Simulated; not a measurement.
Q: Name crystals whose computed values (LDA (plane waves, PAW)) fall in these windows: highest Γ mode, no LO–TO term (cm⁻¹) 390 to 560; G_Hill (GPa) 86 to 110.

A: 

```json
[
 {"crystal": "HfB, rock salt", "highest Γ mode, no LO–TO term (cm⁻¹)": "478", "G_Hill (GPa)": "97.5"},
 {"crystal": "BeNi, CsCl type", "highest Γ mode, no LO–TO term (cm⁻¹)": "508", "G_Hill (GPa)": "89.6"},
 {"crystal": "CeO2, fluorite", "highest Γ mode, no LO–TO term (cm⁻¹)": "447", "G_Hill (GPa)": "87.9"}
]
```
Others may fit too.

Caveat: standing as an ambient phase not checked: HfB, rock salt; BeNi, CsCl type. All cells were relaxed under the symmetry of their starts (and spin orders); stability against distortions was not tested throughout. Rows with no word on spin ran without spin polarisation. No Hubbard U is applied. Spin–orbit coupling is left out wherever it is not named.

Potentials: the later of the program's two PAW sets.
